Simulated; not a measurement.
# How far is this AlH3 from the hull?

All numbers below come from DFT PBE, scalar-relativistic, plane waves, PAW. Settings: cutoff 420 eV, Γ-centred meshes spaced at most about 0.3 Å⁻¹, and about 0.25 Å⁻¹ or finer for metals (2π included), Gaussian smearing. No spin polarisation.

Formation energies are uncorrected and refer to the elements' standard structures at the same level (H₂ as a molecule).

All energies are static (0 K, no zero-point motion). With hydrogen, zero-point motion can shift formation energies by some tens of meV/atom.

The competitors are the elements and 1 reference phase of this chemical system (from databases or known types: AlH3), relaxed at the same level; other known phases may be missing.

The candidate was reached from: 6-connected net, bridging atoms on its edges.

```cif
data_structure
_symmetry_space_group_name_H-M 'I4_1/amd:1'
_symmetry_Int_Tables_number 141
_cell_length_a 4.5309
_cell_length_b 4.5309
_cell_length_c 16.0310
_cell_angle_alpha 90.000
_cell_angle_beta 90.000
_cell_angle_gamma 90.000
_cell_volume 329.10
loop_
_atom_site_label
_atom_site_type_symbol
_atom_site_symmetry_multiplicity
_atom_site_Wyckoff_symbol
_atom_site_fract_x
_atom_site_fract_y
_atom_site_fract_z
_atom_site_occupancy
Al1 Al 8 e 0.50000 0.50000 0.29191 1
H1 H 16 g 0.25597 0.75597 0.25000 1
H2 H 8 c 0.25000 0.50000 0.37500 1
```

**Question.** Where does it stand against these competitors?

**Answer.** Not the lowest form: another structure of the same formula lies lower. Its formation energy is 0.185 eV/atom. The lowest competing phase at this composition is this:

```csv
phase,space group,source,share of atoms,ΔE_f (eV/atom)
AlH3,R-3c (No. 167),Materials Project,1.0000,-0.003
```

The candidate lies 188 meV/atom above this phase. The candidate matches no cell in the subsets of the Crystallography Open Database and the Materials Project at hand. It is metastable at best. Whether it is a true minimum wasn't tested by phonons.
